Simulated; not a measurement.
Hf:
```xyz
1
Lattice="-1.7524 1.7524 1.7524 1.7524 -1.7524 1.7524 1.7524 1.7524 -1.7524" Properties=species:S:1:pos:R:3 pbc="T T T"
Hf     0.0000     0.0000     0.0000
```

Relaxed with PBE+D3(BJ). Special points in fractions of this cell's reciprocal vectors: Γ (0.000, 0.000, 0.000); H (0.500, -0.500, 0.500); N (0.000, 0.000, 0.500); P (0.250, 0.250, 0.250).

**Question.** List the band energies nearest the Fermi level at these points for PBE+D3(BJ) (plane waves, PAW).

**Answer.** In eV from the Fermi level; about four levels below and three above (degenerate sets whole), none deeper than 8.9 eV; points with the same levels are listed once.

| k | below | above |
|---|---|---|
| Γ | -7.15 | 1.55 1.55 1.55 |
| H | -2.75 -2.75 | 7.06 7.06 7.06 |
| N | -3.49 -0.57 | 1.22 4.30 5.34 |
| P | -0.65 -0.65 -0.65 | 5.50 5.50 6.07 |

Space group Im-3m (bcc (W type)). This is a known high-temperature phase of the composition, computed here at zero pressure and temperature. The cell was relaxed with PBE+D3(BJ) under the symmetry of its start. At this level the phase is mechanically unstable. No spin polarisation was allowed. The pairwise dispersion correction was not fitted to metals. Scalar-relativistic: spin–orbit coupling is off unless named, which matters more the heavier the elements.

Potentials: the later of the program's two PAW sets.
